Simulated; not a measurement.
The relaxed structure here is a generated cell of P: the first start was made by placing the elements on the sites of a structure type, and the end was not matched to a known phase here, so it may be hypothetical. Known forms of P include space group No. 64.

A relaxed cell of P (Pm-3m (No. 221)), relaxed on a k-mesh at least as fine as the one used below. All values below come from PBE (plane waves to 420 eV, PAW, scalar-relativistic). Γ-centred k-mesh 13×13×13 on the run's cell (coarser than for final values), Fermi–Dirac smearing 0.05 eV.

```xyz
2
Lattice="4.8983 0.0000 0.0000 2.4492 2.4492 0.0000 2.4492 0.0000 2.4492" Properties=species:S:1:pos:R:3 pbc="T T T"
P      6.1229     1.2246     1.2246
P      3.6737     1.2246     1.2246
```

The atoms are displaced along an unstable phonon of this cell by (Å):

| atom | ux | uy | uz |
|---|---|---|---|
| P1 | 0.000 | 0.000 | 0.150 |
| P2 | 0.000 | 0.000 | -0.150 |

**Question.** What forces (eV/Å) and pressure result?

**Answer.** 
```json
[
 {"atom": "P1", "Fx": "0.00", "Fy": "0.00", "Fz": "-1.06"},
 {"atom": "P2", "Fx": "0.00", "Fy": "0.00", "Fz": "1.06"}
]
```

Pressure +7.2 GPa.

The undisplaced cell is probably no minimum: from this displacement the run went on to I4/mmm (No. 139), 0.02 eV/atom below it.

No spin polarisation in the result. The relaxed primitive cell holds an odd number of electrons. A magnetic state may lie lower.
